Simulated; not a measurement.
SiGe:
```yaml
crystal:
  lattice:
    - [1.98126, 1.14388, 6.46133]
    - [-1.98126, 1.14388, 6.46133]
    - [0.00000, -2.28777, 6.46133]
  atoms:
    - { symbol: Si, position: [0.93909, 0.93909, 0.93909] }
    - { symbol: Si, position: [0.06091, 0.06091, 0.06091] }
    - { symbol: Ge, position: [0.43573, 0.43573, 0.43573] }
    - { symbol: Ge, position: [0.56427, 0.56427, 0.56427] }
```

Relaxed with PBE. Special points in fractions of this cell's reciprocal vectors: Γ (0.000, 0.000, 0.000); T (0.500, 0.500, 0.500); H2 (0.812, 0.188, 0.500); H0 (0.500, -0.188, 0.188); L (0.500, 0.000, 0.000); S0 (0.344, -0.344, 0.000); S2 (0.656, 0.000, 0.344); F (0.500, 0.000, 0.500).

Question: List the band energies nearest the valence-band maximum at these points for PBE with spin–orbit coupling in a plane-wave PAW code.

Answer: In eV from the valence-band maximum; about four levels below and three above (degenerate sets whole), none deeper than 8.9 eV; points with the same levels are listed once.

```tsv
k	below	above
Γ	-0.03 -0.03 0.00 0.00	0.77 0.77 1.30 1.30
T	-0.84 -0.84 -0.77 -0.77	1.17 1.17 1.23 1.23
H2	-2.50 -2.50 -2.29 -2.29	1.47 1.47 2.10 2.10
L	-2.35 -2.35 -2.24 -2.24	1.43 1.43 1.50 1.50
S0	-2.65 -2.65 -2.25 -2.25	1.34 1.34 3.16 3.16
F	-1.37 -1.37 -1.26 -1.26	0.32 0.32 0.76 0.76
```

Space group R-3m. The start of the workflow was typed in or built on a structure type; neither database checked (COD, Materials Project) lists it. Its standing as an ambient phase is unchecked. The cell was relaxed with PBE under the symmetry of its start; whether a distortion lowers the energy is not shown.

Potentials: the earlier of the program's two PAW sets.
